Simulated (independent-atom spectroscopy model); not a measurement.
**Angle-resolved photoemission from 0.35 nm CdTe on MgO**

Simulated: angle-resolved photoelectron peak ratio of a uniform film on a substrate, with effective attenuation lengths from TPP-2M inelastic mean free paths (nominal band gaps) corrected for elastic scattering by the single-scattering albedo, Dirac-Hartree-Slater cross sections, magic-angle geometry in the dipole approximation. Angles are from the surface normal. Film CdTe (5.8 g/cm³) on MgO (3.58 g/cm³), photon energy 1486.7 eV, peaks Te 3d5/2 (film) and Mg 1s (substrate).

Attenuation lengths: 1.53 nm for the film peak in the film, 0.522 nm for the substrate peak in the film and 0.545 nm in the substrate.

The ratio is R = R∞·[1 − exp(−d/(L_f cos θ))]/exp(−d/(L_s cos θ)), with L_f and L_s the first two lengths and R∞ = 1.184 the ratio of the bulk signals, which holds the third.

```tsv
emission angle (°)	film/substrate ratio
0	0.473
10	0.485
20	0.522
30	0.596
40	0.733
45	0.844
50	1.01
55	1.25
```
